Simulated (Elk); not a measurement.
## Ir (fcc type) with the speed of light scaled

```
CELL_PARAMETERS angstrom
0.00000 1.93588 1.93588
1.93588 0.00000 1.93588
1.93588 1.93588 0.00000
ATOMIC_POSITIONS crystal
Ir 0.00000 0.00000 0.00000
```

The cell is held at a set volume and isn't relaxed, so it needn't be at zero pressure.

All numbers are PBE results (with spin–orbit coupling) from Elk 11.2.3 (with local patches), with a Γ-centred 17×17×17 k mesh, Fermi–Dirac smearing of 0.082 eV, R·Kmax = 7.5, lmax = 8, sphere radii Ir 2.39 bohr, no spin polarisation. Methods: all-electron APW+lo with Dirac cores.

Elk adds spin–orbit coupling in a second variation, which leaves splittings of heavy p states low (gaps of thallium halides came out 0.2 eV above those of Dirac's equation). Elk's basis wasn't converged run by run.

The speed of light is multiplied by the factor in the first column at a fixed cell: 100 is the non-relativistic limit, and factors under 1 make relativity stronger than in nature. Core levels are depths below the Fermi level (valence top where gapped); d and s states are counted within 12 eV under the Fermi level. The bcc partner has the same volume and radius and a 18×18×18 mesh; energies are extrapolated to zero smearing.

```tsv
c/c0	N(EF), interpolated DOS (states/eV/atom)	Ir 5s (eV)	Ir 4p splitting (eV)	centre of filled d (eV)	filled s in the sphere (e)	E(fcc) − E(bcc) (meV/atom)	sphere electrons − Z, Ir
1	0.95	92.8	84.31	-3.58	?	-616.3	?
3	1.04	73.7	7.48	-3.40	0.31	-469.8	-1.859
100	1.05	71.8	0.01	-3.38	0.29	-445.9	-1.843
```

Question: Fill in "sphere electrons − Z, Ir" for the row "1".

Answer: -1.964.

Question: What belongs in the row "1", column "filled s in the sphere (e)"?

Answer: 0.43.

Question: One more run gave N(EF), interpolated DOS (states/eV/atom) = 0.96, Ir 5s (eV) = 110.5, Ir 4p splitting (eV) = 156.43, centre of filled d (eV) = -3.78, filled s in the sphere (e) = 0.55, E(fcc) − E(bcc) (meV/atom) = -624.8, sphere electrons − Z, Ir = -2.000. By which factor was the speed of light scaled?

Answer: 0.8. 

Question: How does the Ir 4p splitting scale with c?

Answer: From c/c0 = 1 to 3 it falls from 84.31 to 7.48 eV, a power of c^-2.20. First-order theory gives c^−2; the excess comes from higher orders in (Z/c)², which pull the p1/2 state in.

Cost: 8 timed runs behind this took 2.1 to 2.8 min of wall time each (median 2.4 min), on one thread of Arm Neoverse V1. Launch command: `OMP_NUM_THREADS=1 elk`. The hosts were shared, so the times are rough.
